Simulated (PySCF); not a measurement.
A molecule has these computed properties:

| Quantity | Value |
|---|---|
| orbital gap (CAM-B3LYP/def2-TZVP, PySCF; gas phase, geometry r2SCAN-D4/def2-SVP) | 9.40 eV |
| mean static polarisability (PBE/def2-TZVP, PySCF; gas phase, geometry r2SCAN-D4/def2-SVP) | 43.9 bohr³ |
| mean static polarisability (CAM-B3LYP/def2-TZVP, PySCF; gas phase, geometry r2SCAN-D4/def2-SVP) | 41.5 bohr³ |
| dipole moment (HF/def2-TZVP, PySCF; gas phase, geometry B3LYP-D3(BJ)/def2-SVP) | 1.46 D |
| mean static polarisability (HF/def2-TZVP, PySCF; gas phase, geometry B3LYP-D3(BJ)/def2-SVP) | 36.4 bohr³ |
| highest occupied level (PBE/def2-TZVP, PySCF; gas phase, geometry r2SCAN-D4/def2-SVP) | -9.15 eV |
| highest occupied level (CAM-B3LYP/def2-TZVP, PySCF; gas phase, geometry r2SCAN-D4/def2-SVP) | -12.67 eV |
| orbital gap (HF/def2-TZVP, PySCF; gas phase, geometry B3LYP-D3(BJ)/def2-SVP) | 14.87 eV |
| highest occupied level (HF/def2-TZVP, PySCF; gas phase, geometry B3LYP-D3(BJ)/def2-SVP) | -15.96 eV |

Question: Identify it.
A) C4H5FSi (SMILES C#C/C(F)=C/[SiH3])
B) C3H6BNO (SMILES CB1CN=CO1)
C) CH6GeOSi (SMILES [CH2]1O[SiH2][GeH2]1)
D) F4MoO (SMILES [O]=[Mo]([F])([F])([F])[F])

Answer: D, F4MoO (SMILES [O]=[Mo]([F])([F])([F])[F]). Its values here are for a trigonal-bipyramidal (C3v) structure with O axial, not for the square pyramid (C4v) that is the molecule's ground-state structure. The others differ: C3H6BNO (SMILES CB1CN=CO1) has highest occupied level -6.21 eV (PBE/def2-TZVP, PySCF; gas phase, geometry ωB97X-D3(BJ)/def2-SVP) and mean static polarisability 57.2 bohr³ (PBE/def2-TZVP, PySCF; gas phase, geometry ωB97X-D3(BJ)/def2-SVP); CH6GeOSi (SMILES [CH2]1O[SiH2][GeH2]1) has mean static polarisability 68.2 bohr³ (HF/def2-TZVP, PySCF; gas phase, geometry TPSSh-D3(BJ)/def2-SVP) and mean static polarisability 75.3 bohr³ (PBE/def2-TZVP, PySCF; gas phase, geometry TPSSh-D3(BJ)/def2-SVP); C4H5FSi (SMILES C#C/C(F)=C/[SiH3]) has highest occupied level -8.67 eV (CAM-B3LYP/def2-TZVP, PySCF; gas phase, geometry PBE0-D3(BJ)/def2-SVP) and highest occupied level -6.34 eV (PBE/def2-TZVP, PySCF; gas phase, geometry PBE0-D3(BJ)/def2-SVP).
